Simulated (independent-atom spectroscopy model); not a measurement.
## Simulated characterisation of Gd₃Ni₇B₂

Density 9.233 g/cm³ (from a DFT-relaxed cell); formula mass 904 g/mol; mass fractions Gd 52.2 %, Ni 45.4 %, B 2.4 %.

**Electron-excited X-ray lines.** Line intensities are computed for a thin foil, without absorption or detector efficiency. Only a fixed set of main lines is modelled (Kα, Kβ; from Sc Lℓ, Lη, Lα, Lβ1-4,6,15, Lγ1-3; from Gd Mα and Mβ, which are rough), and Siegbahn partners within 80 eV are merged at their weighted mean. Lines under 0.5 % are left out.

Conditions: 120 keV beam, spectrum up to 20 keV.

```
energy (keV)  assignment  relative intensity
       0.183     B Kα1,2                 9.6
       0.743       Ni Lℓ                 7.4
       0.760       Ni Lη                 1.9
       0.851    Ni Lα1,2               100.0
       0.868      Ni Lβ1                27.5
       0.940    Ni Lβ3,4                 5.3
       1.185    Gd Mα1,2                25.6
       1.217       Gd Mβ                10.2
       5.362       Gd Lℓ                 1.7
       6.054    Gd Lα1,2                41.0
       6.687      Gd Lβ4                 3.5
       6.713      Gd Lβ1                18.2
       6.832      Gd Lβ3                 5.0
       7.102   Gd Lβ2,15                 6.9
       7.472    Ni Kα1,2                97.6
       7.790      Gd Lγ1                 3.2
       8.098    Gd Lγ2,3                 2.1
       8.265    Ni Kβ1,3                13.2
```

**X-ray optical constants.** With n = 1 − δ + iβ, δ and β are computed by summing Henke factors over the formula unit; they are rough near edges. The attenuation length counts photoabsorption alone, and no critical angle is given where β exceeds 0.3 δ.

```csv
hν (eV),δ,β,attenuation length (μm),critical angle (°)
91.84,4.359e-02,4.498e-02,0.0239,–
212,1.771e-02,1.135e-02,0.0410,–
251,1.341e-02,7.060e-03,0.0557,–
524.9,3.534e-03,1.071e-03,0.176,–
947,1.020e-03,6.248e-04,0.167,–
1253.6,6.884e-04,5.350e-04,0.147,–
6403.8,3.787e-05,2.112e-06,7.30,0.499
8047.8,2.284e-05,2.842e-06,4.31,0.387
9251.7,1.872e-05,2.938e-06,3.63,0.351
```

The total electron density is 2.45 per Å³.

**Electron mean free paths.** Calculated: TPP-2M for λ, Dirac partial waves of free atoms for elastic scattering, and the effective attenuation length L = λ(1 − 0.738 ω), ω being the single-scattering albedo. The TPP-2M gap parameter is set to 0, which shortens the paths if the solid is an insulator. Both formulas are extrapolated above 2 keV.

TPP-2M valence count per formula unit: 103; free-electron plasmon energy 29.5 eV.

```csv
energy (eV),inelastic λ (nm),elastic (nm),transport (nm),albedo,attenuation length (nm)
100,0.435,0.235,0.808,0.350,0.323
300,0.685,0.385,1.22,0.360,0.503
500,0.945,0.501,1.82,0.342,0.707
693,1.18,0.595,2.51,0.320,0.905
700,1.19,0.598,2.54,0.320,0.912
1000,1.55,0.725,3.77,0.291,1.21
1400,1.99,0.873,5.69,0.259,1.61
6760,7.07,2.25,51.2,0.121,6.44
```
